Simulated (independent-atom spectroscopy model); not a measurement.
Calculated: angle-resolved photoelectron peak ratio of a uniform film on a substrate, with effective attenuation lengths from TPP-2M inelastic mean free paths (nominal band gaps) corrected for elastic scattering by the single-scattering albedo, Dirac-Hartree-Slater cross sections, magic-angle geometry in the dipole approximation. Angles are from the surface normal. Film In (6.84 g/cm³) on GaN (6.15 g/cm³), photon energy 9251.7 eV, peaks In 2p3/2 (film) and Ga 2s (substrate).

Attenuation lengths: 8.86 nm for the film peak in the film, 12.3 nm for the substrate peak in the film and 9.61 nm in the substrate.

Problem. The model is R = R∞·[1 − exp(−d/(L_f cos θ))]/exp(−d/(L_s cos θ)), with L_f and L_s the lengths of the film and substrate peaks in the film, and R∞ = 3.770 the ratio of the two bulk signals. How thick is the film?

```csv
emission angle (°),film/substrate ratio
0,4.77
10,4.87
20,5.17
30,5.77
40,6.83
45,7.67
50,8.84
55,10.6
```

Solution. d = 8.7 nm. At normal emission 1 − exp(−d/L_f) = 0.625 and exp(−d/L_s) = 0.494, which gives R ≈ 4.77.
